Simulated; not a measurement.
NbAs₄Si₂:
```xyz
7
Lattice="3.6819 0.0000 0.0000 -1.8410 3.1886 0.0000 0.0000 0.0000 46.0000" Properties=species:S:1:pos:R:3 pbc="T T F"
As     0.0000     2.1258    18.0213
Si     1.8410     1.0629    19.1069
As     1.8410     1.0629    21.4540
Nb     0.0000     0.0000    23.0000
As     1.8410     1.0629    24.5460
Si     1.8410     1.0629    26.8931
As     0.0000     2.1258    27.9787
```
Free-standing layer in the xy plane with vacuum along z and no interaction between images.

Relaxed with PBE. Special points in fractions of this cell's reciprocal vectors: Γ (0.000, 0.000, 0.000); M (0.500, 0.000, 0.000); K (0.333, 0.333, 0.000).

List the band energies nearest the Fermi level at these points for PBE with spin–orbit coupling (plane waves, PAW).

In eV from the Fermi level; about four levels below and three above (degenerate sets whole), none deeper than 8.9 eV; points with the same levels are listed once.

| k | below | above |
|---|---|---|
| Γ | -0.51 -0.51 -0.35 -0.35 | 0.32 0.32 2.01 2.01 |
| M | -0.34 -0.34 -0.24 -0.24 | 1.51 1.51 1.52 1.52 |
| K | -1.62 -1.50 -1.49 -1.49 | 0.66 0.82 1.41 |

The layer is a metal in this calculation: bands cross the Fermi level between the listed points, so the table shows no band gap.

Space group P-6m2 (MA2Z4 (prismatic core, outer Z over the empty site)-type). The layer was typed in or built on a layer type; whether it exists free-standing was not checked. Symmetry was held in the PBE relaxation; whether a distortion lowers the energy is not shown. The workflow began spin-polarised and lost its moments. The cell computed holds only one Nb atom, so no antiferromagnetic order was within reach.

Potentials: the later of the program's two PAW sets.
